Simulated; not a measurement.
## Computed properties of CeO

CeO:
```cif
data_CeO
_chemical_formula_sum 'Ce1 O1'
_space_group_name_H-M_alt 'P 1'
_space_group_IT_number 1
_cell_length_a 3.51260
_cell_length_b 3.51260
_cell_length_c 3.51260
_cell_angle_alpha 60.000
_cell_angle_beta 60.000
_cell_angle_gamma 60.000
loop_
_space_group_symop_operation_xyz
  'x, y, z'
loop_
_atom_site_label
_atom_site_type_symbol
_atom_site_fract_x
_atom_site_fract_y
_atom_site_fract_z
_atom_site_occupancy
Ce1 Ce 0.00000 0.00000 0.00000 1
O1 O 0.50000 0.50000 0.50000 1
```

Space group Fm-3m (No. 225), rock salt; conventional cell a = b = c = 4.9676 Å, α = β = γ = 90.00°.

Method: the unnamed program at the r²SCAN level (PAW). Structure relaxed to zero pressure with the same functional. Other levels are named where they apply.

### Cell and energy

```
Quantity                                                       Result
-----------------------------------------------------  --------------
Volume per atom                                              15.32 Å³
Density                                                    8.46 g/cm³
Formation energy from the elements (no fitted shifts)  -3037 meV/atom
```

### Electronic structure

```
Quantity                                                                                         Result
---------------------------------------------------------  --------------------------------------------
Electronic character                                                                  metallic (no gap)
Density of states at the Fermi level                       0.86 states/eV per atom (mean over ±0.08 eV)
Gap with spin–orbit coupling                                                            none (metallic)
Z2 indices of the lowest bands with spin–orbit coupling                                         1;(000)
```

### Mechanics

```
Quantity                                                                      Result
--------------------------------------------  --------------------------------------
Bulk modulus (Birch–Murnaghan fit)                                         1560 kbar
Pressure derivative B′                                                           4.6
Elastic constants (relaxed ions, GPa)              C11 = 340, C12 = 64.9, C44 = 61.0
Mechanical stability                          stable (all eigenvalues of C positive)
Hill bulk and shear moduli                                          156 and 85.0 GPa
Young's modulus                                                              216 GPa
Poisson's ratio                                                                 0.27
Debye temperature from the elastic constants                                   423 K
```

### Phonons

```
Item                                           Result
-----------------------------  ----------------------
Highest zone-centre frequency               359 cm^-1
Zone-centre stability          no imaginary mode at Γ
```

### Charges

```
Property                     Value
-------------  -------------------
Bader charges  Ce +1.44, O -1.44 e
```

The workflow started from a Materials Project entry (that database holds measured and hypothetical structures alike); the Crystallography Open Database copy checked does not list it. Its standing as an ambient phase is unchecked. The cell was relaxed with r²SCAN under the symmetry of its start. The run is not spin-polarised. The 4f shell is in the valence. No Hubbard U is applied. Without spin polarisation and U, an open-shell compound can come out a false metal. As this level gives no gap, shear constants depend on the k-mesh and smearing (Fermi–Dirac, 0.1 eV here). As this level gives no gap, phonon frequencies hold no LO–TO term and depend on the k-mesh and smearing (Fermi–Dirac, 0.1 eV here). On the denser mesh and wider smearing of the elastic run this cell carries a stress of 0.3 GPa. The references are the lowest solids computed at this level, not always the standard phases (solids in place of the gases). The Z2 indices count the lowest bands, as many as there are electrons; as the compound is metallic here, they do not make it a topological insulator. Spin–orbit coupling is left out wherever it is not named.

Potentials: the later of the program's two PAW sets.
